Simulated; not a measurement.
The relaxed structure here is a generated cell of MoS2: the first start was made by placing the elements on the sites of a structure type, and the end was not matched to a known phase here, so it may be hypothetical. Known forms of MoS2 include space group No. 160, 194.

A relaxed structure of MoS$_{2}$. All values below come from PBE (plane waves to 420 eV, PAW, scalar-relativistic).

```cif
data_Mo2S4
_chemical_formula_sum 'Mo2 S4'
_space_group_name_H-M_alt 'P 1'
_space_group_IT_number 1
_cell_length_a 5.87179
_cell_length_b 5.87179
_cell_length_c 3.23563
_cell_angle_alpha 90.000
_cell_angle_beta 90.000
_cell_angle_gamma 90.000
loop_
_space_group_symop_operation_xyz
  'x, y, z'
loop_
_atom_site_label
_atom_site_type_symbol
_atom_site_fract_x
_atom_site_fract_y
_atom_site_fract_z
_atom_site_occupancy
Mo1 Mo 0.50000 0.50000 0.50000 1
Mo2 Mo 0.00000 0.00000 0.00000 1
S1 S 0.78710 0.78710 0.50000 1
S2 S 0.28710 0.71290 0.00000 1
S3 S 0.71290 0.28710 0.00000 1
S4 S 0.21290 0.21290 0.50000 1
```

Task: Find the space group and the Wyckoff positions (tolerance 0.01 Å).

Result: Space group P4₂/mnm (No. 136); a = b = 5.872 Å, c = 3.236 Å, α = β = γ = 90.00°

```tsv
atom	site	symmetry	x	y	z
Mo	2a	m.mm	0.0000	0.0000	0.0000
S	4g	m.2m	0.2129	0.2129	0.5000
```

This is the rutile type.

Task: Give the shortest distances between elements (the closest pairs, up to four, under 3.6 Å).

Result: Mo–S 2.38 Å; Mo–Mo 3.24 Å; S–S 3.24 Å.

```yaml
volume_per_atom: 18.59 Å³
band_gap: no gap (metallic)
Density of states at the Fermi level: about 0.64 states/eV/atom (0.05 eV Fermi–Dirac broadening, 8×8×14 k-mesh)
```

No spin polarisation in the result.

The run could not lower the symmetry of its start; a shaken copy of this end point relaxes with PBE to P2₁2₁2 (No. 18), 0.07 eV/atom lower.
